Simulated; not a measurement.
Computed with DFT PBE, scalar-relativistic, plane waves, PAW. All cells share a 420 eV cutoff and Γ-centred k meshes spaced about 0.3 Å⁻¹ or finer (0.25 for metals, 2π included). No spin polarisation in the final relaxations.

All energies are static (0 K, no zero-point motion). All come from trial cells, and lower structures may exist.

Task: These unrelaxed guesses for YB6 are each relaxed within their symmetry. Order them by the energy at which they end, lowest first.
1.

```
Y B
1.0
     2.97608   -3.73929    0.00000
     2.97608    3.73929    0.00000
    -0.73457    0.00000    3.45791
Y B
1 6
Direct
  0.94508 0.94508 0.36670
  0.50504 0.50504 0.56455
  0.96253 0.52663 0.85624
  0.52663 0.96253 0.85624
  0.83827 0.24044 0.63332
  0.24044 0.83827 0.63332
  0.64742 0.64742 0.97188
```

2.

```
Y B
1.0
     2.40350   -2.93573    0.00000
     2.40350    2.93573    0.00000
     0.00000    0.00000    5.29268
Y B
1 6
Cartesian
  2.4035 0.0000 4.8601
  1.2017 1.4679 0.0652
  1.2017 -1.4679 0.0652
  2.4035 1.2489 2.6414
  2.4035 -1.2489 2.6414
  2.4035 1.6703 3.9641
  2.4035 -1.6703 3.9641
```

3.

```
Y B
1.0
     4.19807    0.00000    0.00000
     0.00000    4.19807    0.00000
     0.00000    0.00000    3.88134
Y B
1 6
Direct
  0.00000 0.00000 0.50000
  0.50000 0.50000 0.75951
  0.50000 0.50000 0.24049
  0.00000 0.50000 0.83820
  0.50000 0.00000 0.16180
  0.00000 0.50000 0.16180
  0.50000 0.00000 0.83820
```

Result: 1 (ends in Pm-3m, 0 meV/atom), 2 (ends in Cmm2, 0.47 eV/atom), 3 (ends in P4/mmm, 0.49 eV/atom).

A magnetic state wasn't ruled out in cells without spin, among them Pm-3m, Cmm2, P4/mmm. The Pm-3m cell has imaginary phonons, to 15i cm⁻¹ on its k mesh, which in a cell without a gap can be an artefact. Without a clear test, and held by symmetry: Cmm2 and P4/mmm. The Pm-3m cell has the structure into which a cell as deposited in COD relaxes. Some candidate types were left out of the draw beforehand, so a known form may be missing.

Run times: 8 of the runs behind this (inputs of 7 atoms; 2 unconverged or failed) lasted 13 s to 5.1 min of wall time each (median 41 s), on one thread of Arm Neoverse V1. Launch command: `dft run input.yaml --threads 1 --pin off --max-ram 2560MiB --backend cpu --events-out ev --progress --plain --runs-dir out`. The hosts were shared, so the times are rough. The program was a development build.
